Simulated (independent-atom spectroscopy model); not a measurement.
Calculated: angle-resolved photoelectron peak ratio of a uniform film on a substrate, with effective attenuation lengths from TPP-2M inelastic mean free paths (nominal band gaps) corrected for elastic scattering by the single-scattering albedo, Dirac-Hartree-Slater cross sections, magic-angle geometry in the dipole approximation. Angles are from the surface normal. Film WO₃ (7.08 g/cm³) on MgO (3.58 g/cm³), photon energy 9251.7 eV, peaks W 3p3/2 (film) and Mg 1s (substrate).

Attenuation lengths: 7.76 nm for the film peak in the film, 8.71 nm for the substrate peak in the film and 12.8 nm in the substrate.

**Question.** The model is R = R∞·[1 − exp(−d/(L_f cos θ))]/exp(−d/(L_s cos θ)), with L_f and L_s the lengths of the film and substrate peaks in the film, and R∞ = 1.875 the ratio of the two bulk signals. How thick is the film?

```tsv
emission angle (°)	film/substrate ratio
0	0.144
10	0.147
20	0.154
30	0.167
40	0.190
45	0.207
50	0.228
55	0.257
```

**Answer.** d = 0.58 nm. At normal emission 1 − exp(−d/L_f) = 0.0720 and exp(−d/L_s) = 0.936, which gives R ≈ 0.144.
